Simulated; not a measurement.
In PBE+D3(BJ) in a plane-wave PAW code, Si2MoN4 in the hexagonal phase (P6_3/mmc; Mo on 2c, N on 4f, Si on 4f, N on 4e) relaxes to a = 2.892 Å, c = 20.666 Å. Mo has 6 nearest neighbours from 2.08 Å (trigonal prismatic); Si has 4 nearest neighbours from 1.74 Å (tetrahedral); N on 4e has 3 nearest neighbours from 1.75 Å (trigonal pyramidal). Its formation energy from the elements is -0.97 eV/atom, with no fitted shifts.

The Kohn–Sham gap is 1.72 eV (indirect). The valence maximum lies at Γ and the conduction minimum at H (2 equivalent valleys). Gap from PBE+D3(BJ) with spin–orbit coupling: 1.72 eV. The hole mass is 1.2, 1.2, 1.3 mₑ (principal values). The magnetic state found is non-magnetic (starting moments vanished).

The start of the workflow was typed in or built on a structure type; neither database checked (COD, Materials Project) lists it. Whether it is the stable phase at ambient conditions was not checked. Symmetry was held in the PBE+D3(BJ) relaxation; whether a distortion lowers the energy is not shown. The workflow began spin-polarised and lost its moments. The references are the lowest solids computed at this level, not always the standard phases (solids in place of the gases). Spin–orbit coupling is left out wherever it is not named.

Potentials: the later of the program's two PAW sets.
